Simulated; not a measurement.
Consider the following.

AlCuGeSe₄:
```cif
data_Al2Cu2Ge2Se8
_chemical_formula_sum 'Al2 Cu2 Ge2 Se8'
_space_group_name_H-M_alt 'I-4'
_space_group_IT_number 82
_space_group_name_Hall 'I -4'
_cell_length_a 5.52622
_cell_length_b 5.52622
_cell_length_c 10.73024
_cell_angle_alpha 90.000
_cell_angle_beta 90.000
_cell_angle_gamma 90.000
loop_
_atom_site_label
_atom_site_type_symbol
_atom_site_symmetry_multiplicity
_atom_site_Wyckoff_symbol
_atom_site_fract_x
_atom_site_fract_y
_atom_site_fract_z
_atom_site_occupancy
Al1 Al 2 c 0.00000 0.50000 0.25000 1
Cu1 Cu 2 a 0.00000 0.00000 0.00000 1
Ge1 Ge 2 b 0.00000 0.00000 0.50000 1
Se1 Se 8 g 0.25837 0.23587 0.36881 1
```
(The calculation used a cell of 7 atoms; values per cell refer to that cell.)

This is the r²SCAN-relaxed structure.

Question: All from r²SCAN in a plane-wave PAW code, unless another level is named. Predict the Bader charges.

Answer: Al +2.20, Cu +0.43, Ge +0.99, Se -0.90 e.

The workflow started from a Materials Project entry (that database holds measured and hypothetical structures alike); the Crystallography Open Database copy checked does not list it. Its standing as an ambient phase is unchecked. The cell was relaxed with r²SCAN under the symmetry of its start; whether a distortion lowers the energy is not shown. The run is not spin-polarised.

Potentials: the later of the program's two PAW sets.
